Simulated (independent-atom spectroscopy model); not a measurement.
# Angle-resolved photoemission from 1.1 nm Nb₂O₅ on Si

Model calculation of the angle-resolved photoelectron peak ratio of a uniform film on a substrate, with effective attenuation lengths from TPP-2M inelastic mean free paths (nominal band gaps) corrected for elastic scattering by the single-scattering albedo, Dirac-Hartree-Slater cross sections, magic-angle geometry in the dipole approximation. Angles are from the surface normal. Film Nb₂O₅ (4.39 g/cm³) on Si (2.33 g/cm³), photon energy 1486.7 eV, peaks O 1s (film) and Si 2s (substrate).

Attenuation lengths: 1.69 nm for the film peak in the film, 2.24 nm for the substrate peak in the film and 2.75 nm in the substrate.

The ratio is R = R∞·[1 − exp(−d/(L_f cos θ))]/exp(−d/(L_s cos θ)), with L_f and L_s the first two lengths and R∞ = 1.864 the ratio of the bulk signals, which holds the third.

| emission angle (°) | film/substrate ratio |
| --- | --- |
| 0 | 1.46 |
| 10 | 1.48 |
| 20 | 1.57 |
| 30 | 1.74 |
| 40 | 2.03 |
| 45 | 2.25 |
| 50 | 2.55 |
| 55 | 2.98 |
